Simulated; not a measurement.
Is this AlC stable against decomposition?

Method: DFT PBE, scalar-relativistic, plane waves, PAW. All cells share a 420 eV cutoff and Γ-centred k meshes spaced at most about 0.3 Å⁻¹ (about 0.25 or finer for metals, 2π included). No spin polarisation.

Energies over the elements count from the elements' standard structures at the same level, with no fitted energy shifts.

All energies are static (0 K, no zero-point motion). In AlC Pm-3m an odd number of electrons in the primitive cell allows no gap without spin; a larger cell or a magnetic state could open one. The reference form of C is held partly by dispersion forces, which this level lacks.

The competitors are the elements and 1 reference phase of this chemical system (from databases or known types: Al4C3), relaxed at the same level; other known phases may be missing.

The candidate was reached from: TlHg type (Pm-3m).

```xyz
2
Lattice="2.6962 0.0000 0.0000 0.0000 2.6962 0.0000 0.0000 0.0000 2.6962" Properties=species:S:1:pos:R:3 pbc="T T T"
Al    1.3481    1.3481    1.3481
C     0.0000    0.0000    0.0000
```

Question: Where does it stand against these competitors?

Answer: Not stable. Its formation energy is 1.322 eV/atom. The lowest competing mixture at this composition is this:

```csv
phase,space group,source,share of atoms,ΔE_f (eV/atom)
C,-,element,0.1250,-0.0002
Al4C3,R-3m (No. 166),COD,0.8750,-0.089
```

The lowest database cell of C (-0.0002) lies slightly below the reference, hence the non-zero entry.

The mixture lies at -0.078 eV/atom, and the candidate lies 1.40 eV/atom above it. The candidate matches no cell in the subsets of the Crystallography Open Database and the Materials Project at hand. The margin is far too high for a likely synthesis. It has the caesium chloride type.
